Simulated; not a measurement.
A calculation with the unnamed code. Plane-wave DFT: an element X is put into a periodic supercell of the crystal below and the atoms relax. X is one of the candidates, and is told by the neutral defect's formation energy over the elements (uncorrected), its moments where the run had spin, and its relaxed neighbours, eight at most.

```
cell
1.0
    -2.1590    2.1590    5.3479
     2.1590   -2.1590    5.3479
     2.1590    2.1590   -5.3479
La Ag Si
1 2 2
Direct
  0.0000 0.0000 0.0000
  0.7500 0.2500 0.5000
  0.2500 0.7500 0.5000
  0.3900 0.3900 0.0000
  0.6100 0.6100 0.0000
```

- host atoms in supercell: 25
- functional: PBE
- wave cutoff: 420 eV
- k mesh: 3, 3, 3
- k shift: 0, 0, 0 mesh steps
- gaussian smearing: 0.05 eV
- start displacement: 0.05 angstrom
- electrons started on: no chosen atoms
- candidate elements: H, Li, F, Ti, Cu, Y
- found formation energy: -1.681 eV

| supercell vector | supercell times a (host cell vectors) | supercell times b (host cell vectors) | supercell times c (host cell vectors) |
| --- | --- | --- | --- |
| A | -1 | -2 | -2 |
| B | -1 | 1 | -1 |
| C | 2 | 0 | 1 |

```
change element   change kind  change place a (host cell vectors)  change place b (host cell vectors)  change place c (host cell vectors)
             X  interstitial                              0.0357                             -0.4643                                -1.5
```

```tsv
found neighbour element	found neighbour distance (angstrom)
Si	1.898
Ag	2.369
La	2.456
La	2.461
Si	2.813
Si	2.847
```

**Question.** Which element is X?

**Answer.** F.

Caveats: one random start near the defect, so other minima are possible; the supercell is small.

Wall times: PBE single point (25 atoms), 14 s; PBE cell relaxation (2 runs, 5 atoms), 8.9 to 23 s each; PBE relaxation (26 atoms), 8.5 min. They ran on 8 threads of Arm Neoverse N1. Launch command: `dft run input.yaml --threads 8 --pin off --max-ram 14336MiB --backend cpu --events-out ev --progress --plain --runs-dir out`. This isn't a like-for-like benchmark. The machines were shared, and the program was a development build.
